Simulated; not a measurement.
TiH$_{2}$ (space group I4/mmm)

```
CELL_PARAMETERS angstrom
     -1.59929     1.59929     2.10888
      1.59929    -1.59929     2.10888
      1.59929     1.59929    -2.10888
ATOMIC_POSITIONS crystal
  Ti 0.00000 0.00000 0.00000
  H  0.25000 0.75000 0.50000
  H  0.75000 0.25000 0.50000
```

The volume is varied about the relaxed value V₀ at fixed cell shape. Symmetry pins the atoms to their sites.

Computed with PBE (plane waves to 420 eV, PAW, scalar-relativistic). k mesh 20×20×20 (Γ-centred), Fermi-Dirac smearing 0.05 eV. The energy includes the smearing's −TS. Stress and pressure are positive under compression. This is one of several known forms of TiH2; the measured ambient cells at hand have space group No. 225. TiH2 is run without spin polarisation. TiH2 was relaxed with its symmetry unable to fall. ΔE is measured from the relaxed starting cell.

```csv
V/V₀,P (GPa),ΔE (meV/atom)
0.840,34.6,…
0.872,25.3,…
0.904,17.4,34
0.936,10.6,14
0.968,4.9,3
1.000,0.0,0
1.032,-4.2,3
1.064,-7.7,12
1.096,-10.8,25
1.128,-13.4,42
1.160,-15.6,…
```

Problem. What belongs in the gaps?

Solution. 
- 0.840, ΔE (meV/atom): 108
- 0.872, ΔE (meV/atom): 65
- 1.160, ΔE (meV/atom): 63

(A scan under strain: stresses follow from slopes of the energy per volume, elastic moduli from its curvatures.)
